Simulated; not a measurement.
MnPd:
```xyz
4
Lattice="3.9731 0.0000 0.0000 0.0000 3.9731 0.0000 0.0000 0.0000 3.7030" Properties=species:S:1:pos:R:3 pbc="T T T"
Mn     0.0000     0.0000     0.0000
Pd     1.9866     0.0000     1.8515
Mn     1.9866     1.9866     0.0000
Pd     0.0000     1.9866     1.8515
```
Starting moments (μB, in the order of the atoms Mn Pd Mn Pd): 3.9 0.0 -3.9 0.0.

Relaxed with PBE. Special points in fractions of this cell's reciprocal vectors: Γ (0.000, 0.000, 0.000); X (0.000, 0.500, 0.000); M (0.500, 0.500, 0.000); Z (0.000, 0.000, 0.500); R (0.000, 0.500, 0.500); A (0.500, 0.500, 0.500).

Question: List the band energies nearest the Fermi level at these points for plane-wave PAW PBE.

Answer: In eV from the Fermi level; about four levels below and three above (degenerate sets whole), none deeper than 8.9 eV; points with the same levels are listed once.

```tsv
k	below	above
Γ ↑	-1.38 -1.07 -1.07 -0.94	0.96 1.14 1.21
X ↑	-2.49 -2.47 -1.93 -1.06	0.14 0.28 0.67
M ↑	-2.96 -2.43 -2.41 -1.72	0.32 0.32 0.64
Z ↑	-1.85 -0.93 -0.04 -0.04	0.26 1.02 1.05
R ↑	-2.68 -2.36 -2.29 -1.84	0.43 0.48 0.69 0.70
A ↑	-0.80 -0.80 -0.57 -0.17	0.73 0.73 0.80
```

Space group P4/mmm (L1₀ or tetragonal B2). The workflow started from an entry of the Crystallography Open Database (COD), which files this formula under 2 space groups. Whether it is the stable phase at ambient conditions was not checked. The cell was relaxed with PBE under the symmetry of its start, as lowered by the spin order; whether a distortion lowers the energy is not shown. Spin order of the final state: antiferromagnetic, chosen from 5 collinear starts compared on coarse meshes (ties went to the first, and starts can fall back to one state), not a proven ground state. Point labels and valley counts follow the cell and symmetry of the run, lower than the named group. Spin–orbit coupling is left out wherever it is not named.

Potentials: the later of the program's two PAW sets.
